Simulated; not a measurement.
Input and command of a plane-wave DFT calculation:

```yaml
crystal:
  lattice:
    - [2.8704455714, 0.0, 0.0]
    - [-1.4352227857, 2.485878785, 0.0]
    - [0.0, 0.0, 10.2260098262]
  atoms:
    - { symbol: Li, position: [-0.034837797, 0.0, 0.0] }
    - { symbol: Li, position: [-0.034837797, 0.0, 0.5] }
    - { symbol: Nb, position: [0.3333333333, 0.6666666667, 0.75] }
    - { symbol: Nb, position: [0.6666666667, 0.3333333333, 0.25] }
    - { symbol: O, position: [0.3333333333, 0.6666666667, 0.1222436714] }
    - { symbol: O, position: [0.6666666667, 0.3333333333, 0.6222436714] }
    - { symbol: O, position: [0.3333333333, 0.6666666667, 0.3777563286] }
    - { symbol: O, position: [0.6666666667, 0.3333333333, 0.8777563286] }
basis:
  ecutwfc: 420
kpoints:
  mp_grid: { grid: [12, 12, 4] }
hamiltonian:
  xc: lda
scf:
  occupations: { method: gaussian, width: 0.05 }
output:
  forces: true
  stress: true
  eigenvalues: true
  write_density: true
  write_potential: true
  elf: true
  volumetric_format: npy
```

```bash
dft run input.yaml --threads 2 --pin off --max-ram 5120MiB --backend cpu --events-out ev --progress --plain --runs-dir out
```

Processor: Oxide Virtual Turin-like Processor (Zen 5), 2 threads, on a host shared with other jobs.

How long does it run, and how much memory does it take?

About 11 s on 2 threads of Oxide Virtual Turin-like Processor (Zen 5) (shared host), peak memory 0.55 GiB. It solves 36 bands at 129 k points (the mesh reduced by symmetry) with about 1427 plane waves, in 6 SCF iterations.
